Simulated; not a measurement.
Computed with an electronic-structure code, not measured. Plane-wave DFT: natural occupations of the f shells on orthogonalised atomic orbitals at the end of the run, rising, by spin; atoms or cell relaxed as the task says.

```
cell
1.0
     4.0800   -4.0800    0.0000
    -4.0800   -4.0800    0.0000
     0.0000    0.0000   -9.9007
Eu Ge Ni Si
4 4 8 4
Direct
  0.0000 0.0000 0.0011
  0.5000 0.0000 0.5011
  0.5000 0.5000 0.0011
  0.0000 0.5000 0.5011
  0.0000 0.0000 0.3713
  0.5000 0.0000 0.8713
  0.5000 0.5000 0.3713
  0.0000 0.5000 0.8713
  0.7500 0.2500 0.2456
  0.2500 0.2500 0.7456
  0.2500 0.7500 0.2456
  0.7500 0.7500 0.7456
  0.2500 0.2500 0.2456
  0.7500 0.2500 0.7456
  0.7500 0.7500 0.2456
  0.2500 0.7500 0.7456
  0.0000 0.0000 0.6365
  0.5000 0.0000 0.1365
  0.5000 0.5000 0.6365
  0.0000 0.5000 0.1365
```

Starting moments (μB): Eu number 1 7.28, Eu number 2 7.28, Eu number 3 7.28, Eu number 4 7.28; others 0.

| quantity | value |
| --- | --- |
| cell charge | 0 e |
| spin | collinear |
| scf start | atoms |
| lower state search | off |
| functional | PBE |
| wave cutoff | 420 eV |
| k mesh | 4, 4, 2 |
| k shift | 0.5, 0.5, 0.5 mesh steps |
| gaussian smearing | 0.05 eV |
| task | single point |

**Question.** How are the f shells occupied at the end?

**Answer.** 

```csv
shell atom,shell element,shell spin,shell occupation 1 (e),shell occupation 2 (e),shell occupation 3 (e),shell occupation 4 (e),shell occupation 5 (e),shell occupation 6 (e),shell occupation 7 (e)
1,Eu,up,0.9,0.94,0.94,0.97,0.97,0.97,0.97
1,Eu,down,0,0,0.01,0.01,0.01,0.01,0.01
2,Eu,up,0.9,0.94,0.94,0.97,0.97,0.97,0.97
2,Eu,down,0,0,0.01,0.01,0.01,0.01,0.01
3,Eu,up,0.9,0.94,0.94,0.97,0.97,0.97,0.97
3,Eu,down,0,0,0.01,0.01,0.01,0.01,0.01
4,Eu,up,0.9,0.94,0.94,0.97,0.97,0.97,0.97
4,Eu,down,0,0,0.01,0.01,0.01,0.01,0.01
```

Caveats: 4f shell without a U, which puts 4f levels too near the Fermi level; occupations loosely converged; open f or d shells may hold a state above the lowest.

Wall time of the runs: PBE single point (20 atoms), 23 s; PBE cell relaxation (5 atoms), 1.7 min. They ran on 8 threads of Arm Neoverse V1. Launch command: `dft run input.yaml --threads 8 --pin off --max-ram 14336MiB --backend cpu --events-out ev --progress --plain --runs-dir out`. This isn't a like-for-like benchmark. The hosts were shared, and the program was a development build.
